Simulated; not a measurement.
According to r²SCAN (plane waves, PAW), B$_{6}$P in the trigonal phase (R-3m; B on 18h, B on 18h, P on 6c) relaxes to a = 5.979 Å, c = 11.829 Å. Its formation energy from the elements is -0.33 eV/atom, with no fitted shifts.

The Kohn–Sham gap is 2.67 eV (indirect). The valence maximum lies at T and the conduction minimum at L (3 equivalent valleys). The screened hybrid HSE06 puts the gap at 3.22 eV. The electron mass is 0.19, 0.52, 1.0 mₑ (principal values). The hole mass is 0.32, 1.0, 1.0 mₑ (principal values).

An equation-of-state fit gives a bulk modulus of 206 GPa. Bader charges are B +0.12 to +0.14, P -0.81 e.

The workflow started from a Materials Project entry (that database holds measured and hypothetical structures alike); the Crystallography Open Database copy checked does not list it. Its standing as an ambient phase is unchecked. Symmetry was held in the r²SCAN relaxation; whether a distortion lowers the energy is not shown. The references are the lowest solids computed at this level, not always the standard phases.

Potentials: the earlier of the program's two PAW sets. The files were generated under PBE; for other functionals the program regenerates the frozen cores, and for LDA and PBEsol the local potential too.
